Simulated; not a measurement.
SiC:
Space group P6₃/mmc (No. 194); a = 3.1226 Å, b = 3.1226 Å, c = 5.2228 Å, α = 90.00°, β = 90.00°, γ = 120.00°

```tsv
atom	site	symmetry	x	y	z
Si	2c	-6m2	0.3333	0.6667	0.2500
C	2d	-6m2	0.6667	0.3333	0.2500
```

Relaxed at zero pressure with the unnamed program at the PBE+D3(BJ) level (PAW).

Problem. The volume is lowered by 3 % and shape and atoms relax at that volume. What pressure results, and how do the axes share the change?

Solution. 0.4 GPa; a 0.3 %, b 0.3 %, c -3.5 %.

Problem. The gap sampled on the k-mesh is 0.98 eV before. And after?

Solution. 0.26 eV.

Problem. Give the new structure.

Solution. 
Space group P6₃/mmc (No. 194); a = b = 3.131 Å, c = 5.038 Å, α = β = 90.00°, γ = 120.00°

```json
[
 {"atom": "Si", "site": "2c", "symmetry": "-6m2", "x": "0.3333", "y": "0.6667", "z": "0.2500"},
 {"atom": "C", "site": "2d", "symmetry": "-6m2", "x": "0.6667", "y": "0.3333", "z": "0.2500"}
]
```

The phase is kept; no other phase was compared at this pressure.

Space group P6_3/mmc. The start of the workflow was typed in or built on a structure type; neither database checked (COD, Materials Project) lists it. It is not the phase usual at ambient conditions (space group No. 186, 216). The cell was relaxed with PBE+D3(BJ) under the symmetry of its start; its stability against distortions is not shown here. The volume moved by -44 % from the start of the relaxation. Its formation energy is positive at this level, so the cell may be metastable or incomplete.

Potentials: the later of the program's two PAW sets.
